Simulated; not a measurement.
ZnGeP2 (chalcopyrite, space group No. 122) at seven volumes, PBEsol (plane waves, PAW), shape and atoms relaxed at each. One row is withheld.

```
V (Å³/atom)  P (GPa)  gap on the k-mesh (eV)
-----------  -------  ----------------------
17.920          9.74                    0.91
18.511          5.94                    0.97
19.102          2.73                    1.02
19.692          0.01                    1.07
20.283         -2.30                    1.11
20.874             ?                       ?
21.465         -5.89                    0.80
```

**Question.** Fit the shown pressures and predict the withheld one.

**Answer.** P = (3/2)B₀(x^(7/2) − x^(5/2))[1 + (3/4)(B′ − 4)(x − 1)] with x = (V₀/V)^(2/3). Least squares on the six rows gives V₀ = 19.694 Å³/atom, B₀ = 83.2 GPa, B′ = 4.54. At V = 20.874, x = 0.9619 and P = -4.24 GPa. The run itself gave -4.25 GPa.

**Question.** Do the same for the gap.

**Answer.** A parabola in y = ln(V/V₀) gives E_g = 1.07 + (-0.5)y + (-28)y² eV; at y = 0.0582 that is 0.95 eV. The run gave 0.99 eV. The parabola is a poor model here: the gap rises steadily up to 20.283 Å³/atom and then drops steeply, as happens when a different band edge takes over. A single shown row beyond the turn can't fix the second branch, so the prediction is only a rough one.

Space group I-42d (chalcopyrite). Symmetry was held in the PBEsol relaxation. Scalar-relativistic: spin–orbit coupling is off unless named, which matters more the heavier the elements.

Potentials: the later of the program's two PAW sets.
